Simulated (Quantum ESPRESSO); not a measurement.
# Band energies of ZnO

```
ZnO
1.0
    0.00000     2.27926     2.27926
    2.27926     0.00000     2.27926
    2.27926     2.27926     0.00000
O Zn
1 1
Direct
  0.25000   0.25000   0.25000
  0.00000   0.00000   0.00000
```

PBE (pw.x of Quantum ESPRESSO, ONCV potentials, scalar-relativistic); path ΓXWKΓLUWLK,UX; energies in eV from the valence-band maximum.

```
k (1/Å)  point  band 9  band 10  band 11  band 12  band 13  band 14  band 15  band 16
-------  -----  ------  -------  -------  -------  -------  -------  -------  -------
0.00         Γ   -4.50    -4.50     0.00     0.00     0.00     0.76    13.53    13.53
0.42             -4.57    -4.47    -1.20    -0.43    -0.43     2.55    11.94    13.52
0.95             -4.63    -4.39    -2.57    -1.67    -1.67     4.89     9.47    12.03
1.38         X   -4.48    -4.35    -3.24    -2.23    -2.23     5.31     9.01    11.42
1.95             -4.49    -4.05    -3.69    -2.92    -2.12     7.09     9.02    11.15
2.07         W   -4.50    -4.01    -3.71    -2.99    -2.11     7.28     9.02    11.13
2.43             -4.47    -4.09    -4.07    -2.70    -1.78     6.81     8.68    10.67
2.55         K   -4.43    -4.17    -4.08    -2.68    -1.71     6.73     8.63    10.65
2.97             -4.53    -4.39    -3.37    -2.25    -0.92     6.34     9.03    10.25
3.49             -4.55    -4.48    -1.77    -0.71    -0.21     3.07    11.29    12.53
3.91             -4.51    -4.50    -0.21    -0.03    -0.01     0.99    13.36    13.53
4.02         Γ   -4.50    -4.50     0.00     0.00     0.00     0.76    13.53    13.53
4.41             -4.51    -4.51    -1.42    -0.19    -0.19     2.34    11.64    13.70
4.81             -4.47    -4.47    -3.15    -0.59    -0.59     4.37     9.19    13.50
5.21         L   -4.41    -4.41    -4.16    -0.80    -0.80     5.57     7.98    13.22
5.32             -4.42    -4.41    -4.16    -0.88    -0.83     5.67     7.97    12.99
5.74             -4.44    -4.35    -4.11    -2.10    -1.28     7.15     7.84    10.86
6.05         U   -4.43    -4.17    -4.08    -2.68    -1.71     6.73     8.63    10.65
6.30             -4.50    -4.06    -3.92    -2.78    -1.93     7.00     8.81    10.72
6.54         W   -4.50    -4.01    -3.71    -2.99    -2.11     7.28     9.02    11.13
6.83             -4.58    -4.15    -4.01    -2.51    -1.70     7.41     8.33    10.55
7.22             -4.43    -4.35    -4.16    -1.31    -0.98     6.25     7.89    11.99
7.52         L   -4.41    -4.41    -4.16    -0.80    -0.80     5.57     7.98    13.22
7.69             -4.42    -4.40    -4.16    -0.99    -0.86     5.82     7.95    12.68
8.02             -4.44    -4.35    -4.12    -2.03    -1.25     7.11     7.82    10.93
8.36         K   -4.43    -4.17    -4.08    -2.68    -1.71     6.73     8.63    10.65
8.36         U   -4.43    -4.17    -4.08    -2.68    -1.71     6.73     8.63    10.65
8.85         X   -4.48    -4.35    -3.24    -2.23    -2.23     5.31     9.01    11.42
```

The PBE gap is direct, 0.76 eV at Γ.

Geometry of the Materials Project entry, not relaxed at this level.

This is not the ordinary phase of the substance.
